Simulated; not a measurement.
## YNb4N and its competing phases

These are results of DFT PBE, scalar-relativistic, plane waves, PAW, not measurements. Settings: cutoff 420 eV, Γ-centred meshes spaced at most about 0.3 Å⁻¹, and about 0.25 Å⁻¹ or finer for metals (2π included), Gaussian smearing. No spin polarisation.

The zero of energy is the elements' standard structures at the same level (N₂ as a molecule); no fitted shifts are applied.

All energies are static (0 K, no zero-point motion). N stands nearly free of neighbours here, and without spin polarisation the energy of such atoms comes out too high.

The competitors are the elements and 7 reference phases of this chemical system (from databases or known types: Nb2N, Nb3N5, Nb4N3, Nb4N5, Nb5N6, NbN, YN), relaxed at the same level; other known phases may be missing.

The candidate was reached from: CsClO4 type (F-43m).

```xyz
6
Lattice="0.0000 5.1097 5.1097 5.1097 0.0000 5.1097 5.1097 5.1097 0.0000" Properties=species:S:1:pos:R:3 pbc="T T T"
Y     7.6645    7.6645    7.6645
Nb    5.9827    5.9827    9.3463
Nb    5.9827    9.3463    5.9827
Nb    9.3463    5.9827    5.9827
Nb    9.3463    9.3463    9.3463
N     2.5548    2.5548    2.5548
```

Problem. Where does it stand against these competitors?

Solution. Not stable. Its formation energy is 3.393 eV/atom. The lowest competing mixture at this composition is this:

```tsv
phase	space group	source	share of atoms	ΔE_f (eV/atom)
Nb	-	element	0.6667	0.000
YN	Fm-3m (No. 225)	textbook type	0.3333	-1.699
```

The mixture lies at -0.566 eV/atom, and the candidate lies 3.96 eV/atom above it. The candidate matches no cell in the subsets of the Crystallography Open Database and the Materials Project at hand. A phase this far over the hull is unlikely to be made.
